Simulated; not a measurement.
hypothetical Au (diamond)

```xyz
4
Lattice="0.0000 6.0250 6.0250 3.0125 3.0125 6.0250 3.0125 3.0125 0.0000" Properties=species:S:1:pos:R:3 pbc="T T T"
Au     4.5188     4.5188     4.5188
Au     4.5188     7.5313     7.5313
Au     3.0125     9.0375     9.0375
Au     3.0125     6.0250     6.0250
```

The atoms move by Q₁u₁ + Q₂u₂, where u₁ and u₂ are phonon patterns at X = (0.5, 0.5, 0.0) with harmonic wavenumbers 38i cm⁻¹ and 38i cm⁻¹; the cell is fixed. The undisplaced cell, held in its symmetry, isn't the lowest point of the map. (q is in reciprocal vectors of the primitive cell; the cell shown is doubled to hold the pattern.)

```tsv
atom	u₁	u₂
Au1	(-0.453, 0.892, 0.000)	(-0.892, -0.453, 0.000)
Au2	(0.453, -0.892, 0.000)	(0.892, 0.453, 0.000)
Au3	(0.892, -0.453, 0.000)	(-0.453, -0.892, 0.000)
Au4	(-0.892, 0.453, 0.000)	(0.453, 0.892, 0.000)
```

All values below come from PBEsol (plane waves to 420 eV, PAW, scalar-relativistic). k mesh 11×11×11 (Γ-centred), Fermi-Dirac smearing 0.05 eV. Compression counts positive. With partly filled bands, energies and forces of such displacements shift with the k mesh and the smearing. Au was placed on the diamond prototype; in this space group it isn't among the measured cells at hand, so it is a hypothetical phase, unless it forms under other conditions; the measured ambient cells at hand have space group No. 225. Au was relaxed with its symmetry unable to fall. Spin-orbit coupling is left out, though Au is heavy. The last digit holds for this mesh only.

Changes of P (GPa) from the point Q₁ = 0.000 Å, Q₂ = 0.000 Å when one coordinate moves alone (two changes are said to add if the coupling is within 5 % of the smaller one, nearly so within 20 %):

| point | change |
|---|---|
| Q₁ = 0.000 Å, Q₂ = -0.594 Å | -7.52 |
| Q₁ = 0.000 Å, Q₂ = -0.396 Å | -4.16 |
| Q₁ = 0.000 Å, Q₂ = -0.198 Å | -1.20 |
| Q₁ = -0.594 Å, Q₂ = 0.000 Å | -7.52 |
| Q₁ = -0.396 Å, Q₂ = 0.000 Å | -4.16 |
| Q₁ = -0.198 Å, Q₂ = 0.000 Å | -1.20 |
| Q₁ = 0.198 Å, Q₂ = 0.000 Å | -1.20 |
| Q₁ = 0.396 Å, Q₂ = 0.000 Å | -4.16 |
| Q₁ = 0.594 Å, Q₂ = 0.000 Å | -7.52 |
| Q₁ = 0.000 Å, Q₂ = 0.198 Å | -1.20 |
| Q₁ = 0.000 Å, Q₂ = 0.396 Å | -4.16 |
| Q₁ = 0.000 Å, Q₂ = 0.594 Å | -7.52 |

**Question.** What is the change at Q₁ = -0.396 Å, Q₂ = -0.396 Å, where both move, and how far is it from the sum?

**Answer.** The sum of the single changes is -4.16 + (-4.16) = -8.32; the calculation gives -7.46, so the coupling contributes 0.86 (over 20 % of the smaller single change, not additive).

**Question.** What is the change at Q₁ = -0.396 Å, Q₂ = 0.198 Å, where both move, and how far is it from the sum?

**Answer.** The sum of the single changes is -4.16 + (-1.20) = -5.36; the calculation gives -5.47, so the coupling contributes -0.11 (under 20 % of the smaller single change, nearly additive).

**Question.** Do the two effects add at Q₁ = 0.396 Å, Q₂ = 0.594 Å? Give the computed change.

**Answer.** The sum of the single changes is -4.16 + (-7.52) = -11.68; the calculation gives -11.20, so the coupling contributes 0.48 (under 20 % of the smaller single change, nearly additive).

(A displaced cell: forces are minus the slopes of the energy, force constants its curvatures, and phonons follow from these.)
